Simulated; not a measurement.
A run. Input:

Input:
```yaml
crystal:
  lattice:
    - [5.4538081219, 0.0, 0.0]
    - [0.0, 10.184732435, 0.0]
    - [0.0, 0.0, 4.0162572319]
  atoms:
    - { symbol: Ga, position: [0.387696002, 0.6498445701, 0.5] }
    - { symbol: Ga, position: [0.612303998, 0.3501554299, 0.5] }
    - { symbol: Ga, position: [0.887696002, 0.8501554299, 0.5] }
    - { symbol: Ga, position: [0.112303998, 0.1498445701, 0.5] }
    - { symbol: As, position: [0.0, 0.5, 0.0] }
    - { symbol: As, position: [0.5, 0.0, 0.0] }
    - { symbol: Rh, position: [0.3327357852, 0.8966237831, 0.5] }
    - { symbol: Rh, position: [0.6672642148, 0.1033762169, 0.5] }
    - { symbol: Rh, position: [0.8327357852, 0.6033762169, 0.5] }
    - { symbol: Rh, position: [0.1672642148, 0.3966237831, 0.5] }
    - { symbol: Rh, position: [0.8623262662, 0.2761655969, 0.0] }
    - { symbol: Rh, position: [0.1376737338, 0.7238344031, 0.0] }
    - { symbol: Rh, position: [0.3623262662, 0.2238344031, 0.0] }
    - { symbol: Rh, position: [0.6376737338, 0.7761655969, 0.0] }
    - { symbol: Rh, position: [0.5, 0.5, 0.0] }
    - { symbol: Rh, position: [0.0, 0.0, 0.0] }
kpoints:
  mp_grid: { grid: [8, 4, 10] }
  band_path:
    path:
      - [[0.0, 0.0, 0.0], [0.5, 0.0, 0.0], [0.5, 0.5, 0.0], [0.0, 0.5, 0.0], [0.0, 0.0, 0.0], [0.0, 0.0, 0.5], [0.5, 0.0, 0.5], [0.5, 0.5, 0.5], [0.0, 0.5, 0.5], [0.0, 0.0, 0.5]]  # Γ-X-S-Y-Γ-Z-U-R-T-Z
      - [[0.5, 0.0, 0.0], [0.5, 0.0, 0.5]]  # X-U
      - [[0.0, 0.5, 0.0], [0.0, 0.5, 0.5]]  # Y-T
      - [[0.5, 0.5, 0.0], [0.5, 0.5, 0.5]]  # S-R
    npoints: 5
hamiltonian:
  xc: r2scan
  pseudopotentials: { kind: paw }
scf:
  n_extra_bands: 32
  convergence: { dr2_threshold: 0.0000000001 }
  occupations: { method: gaussian, width: 0.05 }
checkpoint: { write: metal.run }
output:
  forces: true
  stress: true
  eigenvalues: true
  cutoff_correction: 700 eV
  dos:
    e_range: [-15.0, 12.0]
    de: 0.05
    nscf_kmesh: { grid: [12, 6, 16] }
    projected: { site_lists: { cell: [As, Ga, Rh] } }
```

Output (shortened):

```
Pseudopotential: Ga, paw, valence charge 13
Pseudopotential: As, paw, valence charge 15
Pseudopotential: Rh, paw, valence charge 17
Functional definition: r2SCAN
Crystal: 16 atoms, lattice volume = 223.085 Å³
Basis set: ecut = 500 eV, 5661 PW (Γ), exchange–correlation on 160×300×120 points (64 copies of the dense FFT grid, shifted against one another)
Bands: 158, of which v1, the nominal top of the filled ones, is band 126 counted from 1 (125 counted from 0)
Symmetry: 8 space group operations
Space group: Pbam (ITA 55), of the structure as read, at distance tolerance 6.1e-5 Å
k-points: 90 of 320
SCF iter   1: F=—  HF=-89051.613937 eV  |F-HF|=—  |Δ(HF+E_count)|=         —  Δρ=1.24e-2  dr2=1.36e-1  dr2_τ=1.15e-1  ethr=1.77e-3  ⟨swp⟩=5.2  Hψ=49073  notcnv=0  defer=857
preconditioner: auto → Kerker (q_TF=auto, 2.784 Å⁻¹)
SCF iter   2: F=—  HF=-89051.757201 eV  |F-HF|=—  |Δ(HF+E_count)|=   1.43e-1  Δρ=6.35e-3  dr2=5.01e-2  dr2_τ=2.56e-3  ethr=5.41e-5  ⟨swp⟩=2.0  Hψ=23904  notcnv=0  defer=2196
SCF iter   3: F=—  HF=-89051.758224 eV  |F-HF|=—  |Δ(HF+E_count)|=   1.02e-3  Δρ=3.07e-3  dr2=1.20e-2  dr2_τ=1.14e-3  ethr=1.99e-5  ⟨swp⟩=2.0  Hψ=17198  notcnv=0  defer=2196
SCF iter   4: F=—  HF=-89051.759825 eV  |F-HF|=—  |Δ(HF+E_count)|=   1.60e-3  Δρ=9.29e-4  dr2=2.39e-3  dr2_τ=1.58e-4  ethr=4.77e-6  ⟨swp⟩=2.0  Hψ=18805  notcnv=0  defer=2196
SCF iter   5: F=—  HF=-89051.760342 eV  |F-HF|=—  |Δ(HF+E_count)|=   5.17e-4  Δρ=7.44e-4  dr2=1.76e-3  dr2_τ=1.51e-4  ethr=9.50e-7  ⟨swp⟩=2.0  Hψ=16539  notcnv=0  defer=2196
SCF iter   6: F=—  HF=-89051.760400 eV  |F-HF|=—  |Δ(HF+E_count)|=   5.80e-5  Δρ=2.92e-4  dr2=2.52e-4  dr2_τ=4.06e-6  ethr=6.97e-7  ⟨swp⟩=1.8  Hψ=12717  notcnv=0  defer=2196
SCF iter   7: F=—  HF=-89051.760491 eV  |F-HF|=—  |Δ(HF+E_count)|=   9.09e-5  Δρ=1.71e-4  dr2=1.02e-4  dr2_τ=5.61e-6  ethr=1.00e-7  ⟨swp⟩=2.0  Hψ=19775  notcnv=0  defer=2196
SCF iter   8: F=—  HF=-89051.760490 eV  |F-HF|=—  |Δ(HF+E_count)|=   1.13e-6  Δρ=5.47e-5  dr2=8.38e-6  dr2_τ=8.28e-7  ethr=4.03e-8  ⟨swp⟩=2.0  Hψ=19767  notcnv=0  defer=2196
SCF iter  15: F=-89051.759923 eV  HF=-89051.759923 eV  |F-HF|=0.00e0  |Δ(HF+E_count)|=  4.37e-11  Δρ=1.14e-7  dr2=2.98e-11  dr2_τ=1.96e-12  ethr=1.00e-12  ⟨swp⟩=8.4  Hψ=62340  notcnv=0
SCF 1 converged in 15 iterations: F = -89051.759923 eV  dr2 = 2.98e-11
NSCF: frozen V_eff on 64 k-points
NSCF: frozen V_eff on 252 k-points
SCF converged after 15 iterations
Free energy (F): -89051.759923 eV
Harris-Foulkes:  -89051.759923 eV  (|F-HF|=0.00e0)
Internal energy: -89051.744647 eV  (E = F + TS)
E sigma→0 (E₀):  -89051.752285 eV
Entropy (-TS):   -0.015276 eV (-0.955 meV/atom)
Estimated correction to a cutoff of 700 eV: -0.017087 eV
Fermi energy:    19.235560 eV
--- Per-component energies (eV) ---
  E_band       = -1390.905542
  E_kinetic    = 6436.617633
  E_local      = -25031.266354  (includes V_loc(G=0)·N_el)
  E_nonlocal   = 3945.365125
  E_hartree    = 10312.945937
  E_xc         = -2574.235619
  E_vxc        = -3563.686483  (∫ρ·V_xc dr)
  E_paw        = -47774.028673  (= ΣΔE_a)
  E_vpaw       = -4040.382907  (= ΣTr[D̂ρ^β])
  E_aug_tail   = 0.006163  (compensation charges beyond the density's cutoff)
  E_vtau       = 236.549243  (kinetic-family band-sum trace: ∫τ·v_τ [+ j·A + Jᵃ·Aᵃ] dr)
  E_ewald      = -34357.922171
  E_core_change = -9.226689  (= ΣΔE_core)
  E_smearing   = -0.015276  (= −TS)
  E_closure    = 0.000000  (closes the sum)
  Σ components = -89051.759923   (vs F -89051.759923, Δ=0.00e0)
  [band-id]    e_kinetic+e_local+e_nonlocal+2·e_hartree+e_vxc+e_vpaw+e_augmentation_tail+e_vtau = -1390.905704   (vs E_band -1390.905542, Δ=-1.62e-4)
--- Forces (eV/Å), atoms counted from 1 ---
  atom   1  Ga    -0.00015508    -0.00004422     0.00000000
  atom   2  Ga     0.00015508     0.00004422     0.00000000
  atom   3  Ga    -0.00015508     0.00004422     0.00000000
  atom   4  Ga     0.00015508    -0.00004422     0.00000000
  atom   5  As     0.00000000     0.00000000     0.00000000
  atom   6  As     0.00000000     0.00000000     0.00000000
  atom   7  Rh     0.00002719    -0.00001100     0.00000000
  atom   8  Rh    -0.00002719     0.00001100     0.00000000
  atom   9  Rh     0.00002719     0.00001100     0.00000000
  atom  10  Rh    -0.00002719    -0.00001100     0.00000000
  atom  11  Rh     0.00001288    -0.00000387     0.00000000
  atom  12  Rh    -0.00001288     0.00000387     0.00000000
  atom  13  Rh     0.00001288     0.00000387     0.00000000
  atom  14  Rh    -0.00001288    -0.00000387     0.00000000
  atom  15  Rh     0.00000000     0.00000000     0.00000000
  atom  16  Rh     0.00000000     0.00000000     0.00000000
  max |Σ_I F_I| component: 1.73e-18 eV/Å
--- Stress (GPa, compression-positive) ---
       -0.001094       0.000000       0.000000
        0.000000      -0.001349       0.000000
        0.000000       0.000000       0.001048
  P = ⅓ Tr σ = -0.0005 GPa (-0.005 kbar)
--- Band table (eV; the first three rows and the last of 90) ---
  k-point 0: bands = ["-61.3415", "-61.3317", "-61.3262", "-61.3101", "-61.3029", "-61.2961", "-61.2904", "-61.2902", "-61.2671", "-61.2666", "-28.6154", "-28.6094", "-28.5984", "-28.5976", "-28.5799", "-28.5693", "-28.5586", "-28.5562", "-28.5526", …
  k-point 1: bands = ["-61.3405", "-61.3308", "-61.3260", "-61.3101", "-61.3038", "-61.2969", "-61.2904", "-61.2902", "-61.2673", "-61.2668", "-28.6239", "-28.6132", "-28.6012", "-28.5891", "-28.5878", "-28.5746", "-28.5616", "-28.5500", "-28.5477", …
  k-point 2: bands = ["-61.3377", "-61.3284", "-61.3254", "-61.3101", "-61.3062", "-61.2993", "-61.2904", "-61.2902", "-61.2677", "-61.2671", "-28.6410", "-28.6297", "-28.5984", "-28.5941", "-28.5789", "-28.5762", "-28.5680", "-28.5443", "-28.5359", …
  k-point 89: bands = ["-61.3239", "-61.3239", "-61.3101", "-61.3101", "-61.3049", "-61.3049", "-61.3039", "-61.3039", "-61.2682", "-61.2682", "-28.6419", "-28.6419", "-28.5982", "-28.5982", "-28.5775", "-28.5775", "-28.5157", "-28.5157", "-28.5038", …
```

Cost: roughly 30 core-minutes on shared cores.

The first step of the workflow began from a Materials Project structure, measured or hypothetical; the Crystallography Open Database copy checked does not list it. Whether it is the stable phase at ambient conditions was not checked. Symmetry was held in the r²SCAN relaxation; whether a distortion lowers the energy is not shown. No spin polarisation was allowed. Scalar-relativistic: spin–orbit coupling is off unless named, which matters more the heavier the elements.

Potentials: the later of the program's two PAW sets.

The program is a plane-wave DFT code.
